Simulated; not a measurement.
CeO$_{2}$ (rutile, P4_2/mnm) at seven volumes, plane-wave PAW LDA, shape and atoms relaxed at each. One row is withheld.

```
V (Å³/atom)  P (GPa)  gap on the k-mesh (eV)
-----------  -------  ----------------------
13.758         16.36                    2.50
14.211         10.07                    2.43
14.665             ?                       ?
15.118         -0.01                    2.21
15.572         -3.96                    2.06
16.026         -7.18                    1.95
16.479         -9.76                    1.87
```

Problem. Fit the shown pressures and predict the withheld one.

Solution. P = (3/2)B₀(x^(7/2) − x^(5/2))[1 + (3/4)(B′ − 4)(x − 1)] with x = (V₀/V)^(2/3). Least squares on the six rows gives V₀ = 15.115 Å³/atom, B₀ = 140 GPa, B′ = 4.74. At V = 14.665, x = 1.0204 and P = 4.55 GPa. The run itself gave 4.64 GPa.

Problem. Do the same for the gap.

Solution. A parabola in y = ln(V/V₀) gives E_g = 2.19 + (-3.7)y + (-3)y² eV; at y = -0.0302 that is 2.30 eV. The run gave 2.35 eV, which the parabola misses: the gap falls smoothly but fastest near the middle of the range, a shape that a parabola can't follow.

The workflow started from a Materials Project entry (that database holds measured and hypothetical structures alike); the Crystallography Open Database copy checked does not list it. It is not the phase usual at ambient conditions (space group No. 225). Symmetry was held in the LDA relaxation; phonons on a q-mesh show weakly imaginary modes. No spin polarisation was allowed. The 4f shell is in the valence. No Hubbard U is applied. Scalar-relativistic: spin–orbit coupling is off unless named, which matters more the heavier the elements.

Potentials: the later of the program's two PAW sets.
